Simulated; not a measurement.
Input file for the program:

Input:
```yaml
crystal:
  lattice:
    - [3.787483755, 0.0, 0.0]
    - [-1.8937418775, 3.2800571482, 0.0]
    - [0.0, 0.0, 12.1268269259]
  atoms:
    - { symbol: Na, position: [0.0, 0.0, 0.0] }
    - { symbol: Na, position: [0.0, 0.0, 0.5] }
    - { symbol: Na, position: [0.3333333333, 0.6666666667, 0.25] }
    - { symbol: Na, position: [0.6666666667, 0.3333333333, 0.75] }
kpoints:
  mp_grid: { grid: [12, 12, 4] }
hamiltonian:
  xc: r2scan
  dispersion: d4
  pseudopotentials: { kind: paw }
scf:
  occupations: { method: gaussian, width: 0.1 }
relax:
  f_tol: 0.01
  max_steps: 60
  cell: { stress_tol: 0.004 }
output: { eigenvalues: true }
```

Output (shortened):

```
Pseudopotential: Na, paw, valence charge 9
Functional definition: r2SCAN
Crystal: 4 atoms, lattice volume = 150.654 Å³
Basis set: ecut = 500 eV, 3801 PW (Γ), exchange–correlation on 120×120×360 points (64 copies of the dense FFT grid, shifted against one another)
Bands: 22, of which v1, the nominal top of the filled ones, is band 18 counted from 1 (17 counted from 0)
Symmetry: 24 space group operations
Space group: P63/mmc (ITA 194), of the structure as read, at distance tolerance 5.3e-5 Å
k-points: 57 of 576
SCF iter   1: F=—  HF=-5954.505220 eV  |F-HF|=—  |Δ(HF+E_count)|=         —  Δρ=7.14e-3  dr2=3.42e-2  dr2_τ=4.60e-4  ethr=1.77e-3  ⟨swp⟩=4.1  Hψ=4742  notcnv=0
preconditioner: auto → Kerker (q_TF=auto, 2.149 Å⁻¹)
SCF iter   2: F=—  HF=-5954.486059 eV  |F-HF|=—  |Δ(HF+E_count)|=   1.92e-2  Δρ=2.38e-3  dr2=4.48e-3  dr2_τ=1.23e-3  ethr=9.50e-5  ⟨swp⟩=2.0  Hψ=2931  notcnv=0  defer=16
SCF iter   3: F=—  HF=-5954.486790 eV  |F-HF|=—  |Δ(HF+E_count)|=   7.31e-4  Δρ=6.18e-4  dr2=3.67e-4  dr2_τ=7.05e-5  ethr=1.24e-5  ⟨swp⟩=2.0  Hψ=2266  notcnv=0  defer=16
SCF iter   4: F=—  HF=-5954.487302 eV  |F-HF|=—  |Δ(HF+E_count)|=   5.12e-4  Δρ=8.11e-5  dr2=1.58e-5  dr2_τ=6.92e-7  ethr=1.02e-6  ⟨swp⟩=2.1  Hψ=1576  notcnv=0  defer=16
SCF iter   5: F=—  HF=-5954.487326 eV  |F-HF|=—  |Δ(HF+E_count)|=   2.37e-5  Δρ=2.38e-5  dr2=1.82e-6  dr2_τ=4.24e-8  ethr=4.39e-8  ⟨swp⟩=1.8  Hψ=1368  notcnv=0  defer=16
SCF iter   6: F=-5954.487326 eV  HF=-5954.487326 eV  |F-HF|=4.31e-8  |Δ(HF+E_count)|=   7.04e-7  Δρ=5.37e-6  dr2=4.06e-8  dr2_τ=3.69e-9  ethr=2.78e-10  ⟨swp⟩=3.9  Hψ=5092  notcnv=0
SCF 1 converged in 6 iterations: F = -5954.487326 eV  dr2 = 4.06e-8
relax step   1: F+E_penalty+E_count = -5954.48732555 eV  Δ(F+E_penalty+E_count) = +0.000e0 eV  max|allowed force component| = 2.313e-18 eV/Å  Δτ_max = 0.0000 Å  P = -0.007 GPa  Ω = 150.654 Å³  (6 SCF iters, dr2 threshold 1.00e-7 eV, accepted)
Crystal: 4 atoms, lattice volume = 150.625 Å³
iter 1 solved again at ethr=5.55e-9 eV; its pass at ethr=3.10e-3 eV (dr2=2.00e-6 eV) is discarded
SCF iter   1: F=—  HF=-5954.487419 eV  |F-HF|=—  |Δ(HF+E_count)|=         —  Δρ=1.89e-5  dr2=6.93e-7  dr2_τ=3.02e-5  ethr=5.55e-9  ⟨swp⟩=3.0  Hψ=7014  notcnv=0
preconditioner: auto → Kerker (q_TF=auto, 2.149 Å⁻¹)
SCF iter   2: F=—  HF=-5954.487565 eV  |F-HF|=—  |Δ(HF+E_count)|=   1.47e-4  Δρ=1.27e-5  dr2=3.39e-7  dr2_τ=3.66e-8  ethr=1.93e-9  ⟨swp⟩=2.8  Hψ=2411  notcnv=0
SCF iter   3: F=—  HF=-5954.487566 eV  |F-HF|=—  |Δ(HF+E_count)|=   4.32e-7  Δρ=6.23e-6  dr2=1.15e-7  dr2_τ=1.10e-9  ethr=9.43e-10  ⟨swp⟩=2.7  Hψ=2236  notcnv=0
SCF iter   4: F=-5954.487566 eV  HF=-5954.487566 eV  |F-HF|=4.75e-8  |Δ(HF+E_count)|=   1.11e-8  Δρ=4.06e-6  dr2=5.50e-9  dr2_τ=6.29e-9  ethr=7.89e-11  ⟨swp⟩=3.0  Hψ=5132  notcnv=0
SCF 2 converged in 4 iterations: F = -5954.487566 eV  dr2 = 5.50e-9
relax step   2: F+E_penalty+E_count = -5954.48756584 eV  Δ(F+E_penalty+E_count) = -2.403e-4 eV  max|allowed force component| = 1.446e-18 eV/Å  Δτ_max = 0.0000 Å  P = -0.006 GPa  Ω = 150.625 Å³  energy of the carried Pulay correction = +1.512e-6 eV  (4 SCF …
Crystal: 4 atoms, lattice volume = 150.456 Å³
iter 1 solved again at ethr=5.08e-8 eV; its pass at ethr=3.10e-3 eV (dr2=1.83e-5 eV) is discarded
SCF iter   1: F=—  HF=-5954.484018 eV  |F-HF|=—  |Δ(HF+E_count)|=         —  Δρ=9.92e-5  dr2=1.95e-5  dr2_τ=8.51e-4  ethr=5.08e-8  ⟨swp⟩=2.9  Hψ=7519  notcnv=0
preconditioner: auto → Kerker (q_TF=auto, 2.150 Å⁻¹)
SCF iter   2: F=—  HF=-5954.488079 eV  |F-HF|=—  |Δ(HF+E_count)|=   4.06e-3  Δρ=6.46e-5  dr2=9.52e-6  dr2_τ=9.55e-7  ethr=5.08e-8  ⟨swp⟩=2.8  Hψ=2409  notcnv=0
SCF iter   3: F=—  HF=-5954.488091 eV  |F-HF|=—  |Δ(HF+E_count)|=   1.13e-5  Δρ=3.38e-5  dr2=3.45e-6  dr2_τ=2.33e-8  ethr=2.64e-8  ⟨swp⟩=2.8  Hψ=2274  notcnv=0
SCF iter   4: F=—  HF=-5954.488090 eV  |F-HF|=—  |Δ(HF+E_count)|=   3.81e-7  Δρ=2.12e-5  dr2=1.35e-7  dr2_τ=1.75e-7  ethr=9.58e-9  ⟨swp⟩=2.8  Hψ=2076  notcnv=0
SCF iter   5: F=—  HF=-5954.488091 eV  |F-HF|=—  |Δ(HF+E_count)|=   1.02e-6  Δρ=1.16e-5  dr2=5.23e-8  dr2_τ=4.36e-8  ethr=3.76e-10  ⟨swp⟩=2.0  Hψ=2284  notcnv=0
SCF iter   6: F=-5954.488092 eV  HF=-5954.488092 eV  |F-HF|=5.85e-8  |Δ(HF+E_count)|=   3.03e-7  Δρ=4.63e-6  dr2=9.89e-9  dr2_τ=6.48e-9  ethr=5.60e-11  ⟨swp⟩=2.8  Hψ=4848  notcnv=0
SCF 3 converged in 6 iterations: F = -5954.488092 eV  dr2 = 9.89e-9
relax step   3: F+E_penalty+E_count = -5954.48809161 eV  Δ(F+E_penalty+E_count) = -5.258e-4 eV  max|allowed force component| = 2.313e-18 eV/Å  Δτ_max = 0.0000 Å  P = +0.001 GPa  Ω = 150.456 Å³  energy of the carried Pulay correction = +1.048e-5 eV  (6 SCF …
Crystal: 4 atoms, lattice volume = 150.482 Å³
Basis set: ecut = 500 eV, 3789 PW (Γ), exchange–correlation on 120×120×360 points (64 copies of the dense FFT grid, shifted against one another)
iter 1 solved again at ethr=1.80e-9 eV; its pass at ethr=3.10e-3 eV (dr2=6.48e-7 eV) is discarded
SCF iter   1: F=—  HF=-5954.488048 eV  |F-HF|=—  |Δ(HF+E_count)|=         —  Δρ=9.11e-6  dr2=1.81e-7  dr2_τ=1.07e-5  ethr=1.80e-9  ⟨swp⟩=3.0  Hψ=7026  notcnv=0
preconditioner: auto → Kerker (q_TF=auto, 2.150 Å⁻¹)
SCF iter   2: F=—  HF=-5954.488101 eV  |F-HF|=—  |Δ(HF+E_count)|=   5.34e-5  Δρ=8.26e-6  dr2=1.02e-7  dr2_τ=1.84e-8  ethr=5.03e-10  ⟨swp⟩=2.8  Hψ=2411  notcnv=0
SCF iter   3: F=—  HF=-5954.488101 eV  |F-HF|=—  |Δ(HF+E_count)|=   1.59e-7  Δρ=3.97e-6  dr2=4.03e-8  dr2_τ=1.24e-9  ethr=2.83e-10  ⟨swp⟩=2.6  Hψ=2218  notcnv=0
SCF iter   4: F=—  HF=-5954.488101 eV  |F-HF|=—  |Δ(HF+E_count)|=   1.14e-8  Δρ=2.99e-6  dr2=2.88e-9  dr2_τ=3.30e-9  ethr=1.12e-10  ⟨swp⟩=2.2  Hψ=2116  notcnv=0
SCF iter   5: F=—  HF=-5954.488101 eV  |F-HF|=—  |Δ(HF+E_count)|=   1.77e-8  Δρ=1.93e-6  dr2=1.46e-9  dr2_τ=1.12e-9  ethr=8.01e-12  ⟨swp⟩=2.1  Hψ=2269  notcnv=0
SCF iter   6: F=—  HF=-5954.488101 eV  |F-HF|=—  |Δ(HF+E_count)|=   7.53e-9  Δρ=9.48e-7  dr2=3.78e-10  dr2_τ=2.67e-10  ethr=1.29e-12  ⟨swp⟩=2.7  Hψ=4809  notcnv=0
SCF iter   7: F=-5954.488101 eV  HF=-5954.488101 eV  |F-HF|=1.37e-10  |Δ(HF+E_count)|=   2.59e-9  Δρ=2.19e-7  dr2=2.05e-11  dr2_τ=1.50e-11  ethr=1.05e-12  ⟨swp⟩=3.8  Hψ=3661  notcnv=0
SCF 4 converged in 7 iterations: F = -5954.488101 eV  dr2 = 2.05e-11
relax step   4: F+E_penalty+E_count = -5954.48810114 eV  Δ(F+E_penalty+E_count) = -9.530e-6 eV  max|allowed force component| = 1.084e-19 eV/Å  Δτ_max = 0.0000 Å  P = +0.000 GPa  Ω = 150.482 Å³  energy of the carried Pulay correction = +9.103e-6 eV  (7 SCF …
Crystal: 4 atoms, lattice volume = 150.482 Å³
iter 1 solved again at ethr=1.20e-9 eV; its pass at ethr=3.10e-3 eV (dr2=4.31e-7 eV) is discarded
SCF iter   1: F=—  HF=-5954.488154 eV  |F-HF|=—  |Δ(HF+E_count)|=         —  Δρ=5.39e-5  dr2=8.28e-8  dr2_τ=5.03e-8  ethr=1.20e-9  ⟨swp⟩=4.0  Hψ=8841  notcnv=0
preconditioner: auto → Kerker (q_TF=auto, 2.150 Å⁻¹)
SCF iter   2: F=—  HF=-5954.488122 eV  |F-HF|=—  |Δ(HF+E_count)|=   3.16e-5  Δρ=2.71e-5  dr2=2.15e-8  dr2_τ=3.38e-7  ethr=2.30e-10  ⟨swp⟩=2.1  Hψ=2297  notcnv=0
SCF iter   3: F=—  HF=-5954.488102 eV  |F-HF|=—  |Δ(HF+E_count)|=   2.05e-5  Δρ=1.62e-6  dr2=7.33e-10  dr2_τ=1.13e-9  ethr=5.97e-11  ⟨swp⟩=2.2  Hψ=2303  notcnv=0
SCF iter   4: F=—  HF=-5954.488102 eV  |F-HF|=—  |Δ(HF+E_count)|=   1.22e-8  Δρ=5.34e-7  dr2=4.13e-10  dr2_τ=6.89e-11  ethr=2.04e-12  ⟨swp⟩=2.1  Hψ=2298  notcnv=0
SCF iter   5: F=—  HF=-5954.488102 eV  |F-HF|=—  |Δ(HF+E_count)|=   2.37e-9  Δρ=3.12e-7  dr2=2.04e-10  dr2_τ=1.39e-11  ethr=1.15e-12  ⟨swp⟩=2.0  Hψ=2052  notcnv=0
SCF iter   6: F=—  HF=-5954.488102 eV  |F-HF|=—  |Δ(HF+E_count)|=  6.06e-10  Δρ=1.06e-7  dr2=2.72e-11  dr2_τ=2.46e-12  ethr=5.67e-13 (applied; sched 1.00e-12)  ⟨swp⟩=2.1  Hψ=2046  notcnv=0
SCF iter   7: F=—  HF=-5954.488102 eV  |F-HF|=—  |Δ(HF+E_count)|=  1.34e-10  Δρ=4.83e-8  dr2=4.68e-12  dr2_τ=4.56e-13  ethr=7.56e-14 (applied; sched 1.00e-12)  ⟨swp⟩=2.0  Hψ=2183  notcnv=0
SCF iter   8: F=—  HF=-5954.488102 eV  |F-HF|=—  |Δ(HF+E_count)|=  1.82e-11  Δρ=2.85e-8  dr2=1.55e-12  dr2_τ=1.70e-13  ethr=1.30e-14 (applied; sched 1.00e-12)  ⟨swp⟩=2.1  Hψ=2028  notcnv=0
SCF iter  10: F=-5954.488102 eV  HF=-5954.488102 eV  |F-HF|=1.82e-12  |Δ(HF+E_count)|=  9.09e-13  Δρ=7.44e-10  dr2=1.17e-15  dr2_τ=7.04e-17  ethr=1.00e-12  ⟨swp⟩=4.1  Hψ=4566  notcnv=0
SCF 5 converged in 10 iterations: F = -5954.488102 eV  dr2 = 1.17e-15
relax step   5: F+E_penalty+E_count = -5954.48810190 eV  Δ(F+E_penalty+E_count) = -7.608e-7 eV  max|allowed force component| = 1.446e-19 eV/Å  Δτ_max = 0.0000 Å  P = +0.000 GPa  Ω = 150.482 Å³  stress off target by 2.31e-4 GPa  SCF on the basis re-selected at …
basis re-selected at this cell: Δ(F+E_penalty+E_count) = -7.608e-7 eV, ΔP =  0.000 GPa vs the last step
the relaxation is at rest under the 24 symmetry operations that the run kept from its start: a minimum is not shown …
dispersion: the relaxed geometry stands within reach of a switch of an atom's C6, across which e_disp changes (each atom's share, over what another start of …
SCF converged after 10 iterations
Free energy (F): -5954.488102 eV
Harris-Foulkes:  -5954.488102 eV  (|F-HF|=1.82e-12)
Internal energy: -5954.481456 eV  (E = F + TS)
E sigma→0 (E₀):  -5954.484779 eV
Entropy (-TS):   -0.006646 eV (-1.661 meV/atom)
Fermi energy:    1.684103 eV
--- Per-component energies (eV) ---
  E_band       = -1010.898967
  E_kinetic    = 480.452055
  E_local      = -5800.057028  (includes V_loc(G=0)·N_el)
  E_nonlocal   = 463.599461
  E_hartree    = 2126.287423
  E_xc         = -142.906462
  E_vxc        = -215.070042  (∫ρ·V_xc dr)
  E_paw        = -1071.006689  (= ΣΔE_a)
  E_vpaw       = -211.776729  (= ΣTr[D̂ρ^β])
  E_aug_tail   = -0.000005  (compensation charges beyond the density's cutoff)
  E_vtau       = 19.378477  (kinetic-family band-sum trace: ∫τ·v_τ [+ j·A + Jᵃ·Aᵃ] dr)
  E_ewald      = -2010.727186
  E_disp       = -0.017956  (pairwise vdW)
  E_core_change = -0.105069  (= ΣΔE_core)
  E_smearing   = -0.006646  (= −TS)
  E_closure    = 0.000000  (closes the sum)
  Σ components = -5954.488102   (vs F -5954.488102, Δ=0.00e0)
  [band-id]    e_kinetic+e_local+e_nonlocal+2·e_hartree+e_vxc+e_vpaw+e_augmentation_tail+e_vtau = -1010.898966   (vs E_band -1010.898967, Δ=1.34e-6)
--- Forces (eV/Å), atoms counted from 1 ---
  atom   1  Na     0.00000000     0.00000000     0.00000000
  atom   2  Na     0.00000000     0.00000000     0.00000000
  atom   3  Na     0.00000000     0.00000000     0.00000000
  atom   4  Na     0.00000000     0.00000000     0.00000000
  max |Σ_I F_I| component: 1.45e-19 eV/Å
--- Stress (GPa, compression-positive) ---
        0.000208       0.000000       0.000000
        0.000000       0.000208       0.000000
        0.000000       0.000000      -0.000231
  P = ⅓ Tr σ = 0.0001 GPa (0.001 kbar)
--- Band table (eV; the first three rows and the last of 57) ---
  k-point 0: bands = ["-53.8263", "-53.8256", "-53.8253", "-53.8245", "-24.2555", "-24.2384", "-24.2380", "-24.2254", "-24.2254", "-24.2231", "-24.2231", "-24.2228", "-24.2228", "-24.2207", "-24.2205", "-24.2205", "-1.7714", "-0.6704", "-0.6703", "2.2242", "2.8984", "7.6913"]
  k-point 1: bands = ["-53.8262", "-53.8258", "-53.8251", "-53.8246", "-24.2542", "-24.2448", "-24.2315", "-24.2252", "-24.2252", "-24.2239", "-24.2239", "-24.2220", "-24.2220", "-24.2220", "-24.2207", "-24.2207", "-1.7020", "-1.1494", "-0.0607", "1.5170", "3.7246", "6.2543"]
  k-point 2: bands = ["-53.8261", "-53.8261", "-53.8248", "-53.8248", "-24.2505", "-24.2505", "-24.2258", "-24.2258", "-24.2247", "-24.2247", "-24.2247", "-24.2247", "-24.2212", "-24.2212", "-24.2212", "-24.2212", "-1.4941", "-1.4941", "0.6737", "0.6737", "4.9251", "4.9251"]
  k-point 56: bands = ["-53.8243", "-53.8243", "-53.8241", "-53.8241", "-24.2468", "-24.2468", "-24.2452", "-24.2452", "-24.2406", "-24.2406", "-24.2395", "-24.2395", "-24.2296", "-24.2296", "-24.2294", "-24.2294", "3.2033", "3.2033", "3.5267", "3.5267", "3.5819", "3.5819"]
--- Relaxed structure (4 steps of the walk, 4 accepted, 1 SCFs on fresh bases) ---
  F+E_penalty+E_count = -5954.48810190 eV   max|allowed force component| = 1.446e-19 eV/Å   (the final SCF, on the basis selected at the relaxed cell)
  cell:  # Å, volume = 150.4825 Å³
    - [3.7686049629991656, 0.0, 0.0]
    - [-1.8843024814995828, 3.263707634785392, 0.0]
    - [0.0, 0.0, 12.234718833677592]
  atoms:
    - { symbol: Na, position: [0.0, 0.0, 0.0] }
    - { symbol: Na, position: [0.0, 0.0, 0.5] }
    - { symbol: Na, position: [0.3333333333333334, 0.666666666666667, 0.25] }
    - { symbol: Na, position: [0.6666666666666667, 0.3333333333333334, 0.7500000000000001] }
```

Cost: about 120 core-seconds (a rough figure) on shared cores.

Space group P6_3/mmc (dhcp (α-La type)). The workflow started from a Materials Project entry (that database holds measured and hypothetical structures alike); the Crystallography Open Database files this formula in space group No. 194, but the cells were not matched. It is not the phase usual at ambient conditions (space group No. 229). Symmetry was held in the r²SCAN+D4 relaxation; its stability against distortions is not shown here. The pairwise dispersion correction was not fitted to metals.

Potentials: the later of the program's two PAW sets.

The program is a plane-wave DFT code.
